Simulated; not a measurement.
Crystals of one structure type (Cu3Au type), relaxed and computed with an electronic-structure code at the PBEsol level (PAW).

```tsv
crystal	a (Å)	ΔH_f (eV/atom)	B₀ by P(V) fit (GPa)
Nb3Ir	4.057	-0.11	222
Mo3Ir	3.914	-0.01	299
MoIr3	3.847	-0.28	367
Ir3W	?	?	?
```

Complete the blanks.


- Ir3W, a (Å): 3.856
- Ir3W, ΔH_f (eV/atom): -0.29
- Ir3W, B₀ by P(V) fit (GPa): 381

Constructed cells (a structure type filled with these elements, in neither database checked): Nb3Ir, Cu3Au type; Mo3Ir, Cu3Au type; MoIr3, Cu3Au type; Ir3W, Cu3Au type. Unstable at this level: Nb3Ir, Cu3Au type. All cells were relaxed under the symmetry of their starts (and spin orders); stability against distortions was not tested throughout. Named crystals with no word on spin ran without spin polarisation. Scalar-relativistic: spin–orbit coupling is off unless named, which matters more the heavier the elements.

Potentials: the earlier of the program's two PAW sets. The files were generated under PBE; for other functionals the program regenerates the frozen cores, and for LDA and PBEsol the local potential too.

Formation energies count from the lowest solids of the elements computed at the same level, not from gases.
